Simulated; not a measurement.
ZrCl2 (R3m), relaxed with r²SCAN (plane waves, PAW): a = 3.405 Å, b = 3.405 Å, c = 20.223 Å, α = 90.00°, β = 90.00°, γ = 120.00°.

| Property | Value |
|---|---|
| gap (eV) | 1.04 |
| ΔH_f (eV/atom) | -1.89 |

Q: The same phase is relaxed and computed with LDA in the same code. What are the cell and these values now?

A: a = b = 3.335 Å, c = 18.876 Å, α = β = 90.00°, γ = 120.00°.

* **gap (eV)**: 0.79
* **ΔH_f (eV/atom)**: -1.80

Standing as an ambient phase not checked: ZrCl2, R3m (Zr on 3a, Cl on 3a, Cl on 3a). Weakly bound layers, chains or molecules computed without a dispersion correction, so cells and soft constants are ill determined: ZrCl2, R3m (Zr on 3a, Cl on 3a, Cl on 3a) with r²SCAN; ZrCl2, R3m (Zr on 3a, Cl on 3a, Cl on 3a) with LDA. All cells were relaxed under the symmetry of their starts (and spin orders); stability against distortions was not tested throughout. Rows with no word on spin ran without spin polarisation. Spin–orbit coupling is left out wherever it is not named.

Potentials: the later of the program's two PAW sets.

The program is a plane-wave DFT code.

Formation energies count from the lowest solids of the elements computed at the same level, not from gases.
